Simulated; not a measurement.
Method: DFT PBE, scalar-relativistic, plane waves, PAW. Settings: cutoff 420 eV, Γ-centred meshes spaced at most about 0.3 Å⁻¹, and about 0.25 Å⁻¹ or finer for metals (2π included), Gaussian smearing. No spin polarisation.

These are static total energies at zero pressure.

Task: Order these relaxed structures of ZnSbO by energy, lowest first, with the energy over the lowest of them.
A. Space group P4/mmm (No. 123), tetragonal, a = 3.316 Å, c = 5.497 Å. Zn has 2 Sb at 2.75 Å; Sb has 4 O at 2.34 Å and 2 Zn at 2.75 Å; O is surrounded by 4 Sb at 2.34 Å.
B. Space group P4/mmm (No. 123), tetragonal, a = 2.896 Å, c = 7.410 Å. Zn has 4 O at 2.05 Å; Sb is surrounded by 4 Sb at 2.90 Å; O is surrounded by 4 Zn at 2.05 Å.
C. Space group P6_3/mmc (No. 194), hexagonal, a = 3.243 Å, c = 15.797 Å. Around Zn lie 3 O at 1.87 Å; around Sb lie 6 Sb at 3.24 Å; O is surrounded by 3 Zn at 1.87 Å.
D. Space group P-6m2 (No. 187), hexagonal, a = 4.435 Å, c = 3.082 Å. 

Result: C (0 meV/atom), B (57 meV/atom), A (341 meV/atom), D (992 meV/atom). B holds Sb–Sb nets (shortest 2.90 Å) (bonds between like non-metal atoms; other contacts aren't counted). All come from invented guesses.

No dispersion correction is applied, so the spacing and binding between layers, chains or molecules are poorly described (P6_3/mmc, P4/mmm at 20.7 Å³/atom), and this can change margins and order among such cells. Spin–orbit coupling, which can matter for Sb, is left out. In P4/mmm at 20.7 Å³/atom, P4/mmm at 20.1 Å³/atom, P-6m2 an odd number of electrons in the primitive cell allows no gap without spin; a larger cell or a magnetic state could open one. Cells relaxed within their symmetry can be saddle points. Some candidate types were left out of the draw beforehand, so a known form may be missing.
